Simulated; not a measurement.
In$_{2}$Te$_{3}$:
```
CELL_PARAMETERS angstrom
      0.00000     9.20959     9.20959
      9.20959     0.00000     9.20959
      9.20959     9.20959     0.00000
ATOMIC_POSITIONS crystal
  In 0.09542 0.74650 0.74650
  In 0.74650 0.74650 0.41158
  In 0.74650 0.41158 0.09542
  In 0.41158 0.09542 0.74650
  In 0.41158 0.74650 0.74650
  In 0.09542 0.41158 0.74650
  In 0.74650 0.09542 0.41158
  In 0.74650 0.74650 0.09542
  In 0.09542 0.74650 0.41158
  In 0.74650 0.41158 0.74650
  In 0.74650 0.09542 0.74650
  In 0.41158 0.74650 0.09542
  In 0.41914 0.41914 0.08086
  In 0.41914 0.08086 0.08086
  In 0.08086 0.08086 0.41914
  In 0.08086 0.41914 0.41914
  In 0.08086 0.41914 0.08086
  In 0.41914 0.08086 0.41914
  Te 0.64782 0.35218 0.35218
  Te 0.35218 0.35218 0.64782
  Te 0.35218 0.64782 0.64782
  Te 0.64782 0.64782 0.35218
  Te 0.64782 0.35218 0.64782
  Te 0.35218 0.64782 0.35218
  Te 0.29462 0.68382 0.01078
  Te 0.68382 0.01078 0.01078
  Te 0.01078 0.01078 0.29462
  Te 0.01078 0.29462 0.68382
  Te 0.01078 0.01078 0.68382
  Te 0.29462 0.01078 0.01078
  Te 0.68382 0.29462 0.01078
  Te 0.01078 0.68382 0.29462
  Te 0.01078 0.29462 0.01078
  Te 0.68382 0.01078 0.29462
  Te 0.29462 0.01078 0.68382
  Te 0.01078 0.68382 0.01078
  Te 0.67640 0.67640 0.67640
  Te 0.67640 0.67640 0.97080
  Te 0.67640 0.97080 0.67640
  Te 0.97080 0.67640 0.67640
  Te 0.34572 0.96283 0.34572
  Te 0.96283 0.34572 0.34572
  Te 0.34572 0.34572 0.34572
  Te 0.34572 0.34572 0.96283
  Te 0.00000 0.00000 0.00000
```

Relaxed with PBEsol. Special points in fractions of this cell's reciprocal vectors: Γ (0.000, 0.000, 0.000); X (0.500, 0.000, 0.500); U (0.625, 0.250, 0.625); K (0.375, 0.375, 0.750); L (0.500, 0.500, 0.500); W (0.500, 0.250, 0.750).

### Question
List the band energies nearest the Fermi level at these points for PBEsol with spin–orbit coupling in a plane-wave PAW code.

### Answer
In eV from the Fermi level; about four levels below and three above (degenerate sets whole), none deeper than 8.9 eV; points with the same levels are listed once.

```json
[
 {"k": "Γ", "below": "-0.03 -0.03 -0.03 -0.03", "above": "0.06 0.06 0.15 0.15 0.15 0.15"},
 {"k": "X", "below": "-0.40 -0.40 -0.17 -0.17", "above": "0.18 0.18 0.67 0.67"},
 {"k": "U", "below": "-0.52 -0.41 -0.21 -0.19", "above": "0.26 0.36 0.61"},
 {"k": "L", "below": "-0.37 -0.37 -0.04 -0.04", "above": "0.04 0.04 0.46 0.46"},
 {"k": "W", "below": "-0.54 -0.38 -0.28 -0.23", "above": "0.37 0.52 0.55"}
]
```

Space group F-43m. The first step of the workflow began from a Materials Project structure, measured or hypothetical; the Crystallography Open Database files this formula in space group No. 216, but the cells were not matched. Whether it is the stable phase at ambient conditions was not checked. The PBEsol relaxation kept the symmetry of its start; whether a distortion lowers the energy is not shown. A small band overlap can be real or an error of a semilocal functional. The Fermi level of a semimetal is unsure by some 0.05 eV on such meshes.

Potentials: the earlier of the program's two PAW sets. The files were generated under PBE; for other functionals the program regenerates the frozen cores, and for LDA and PBEsol the local potential too.
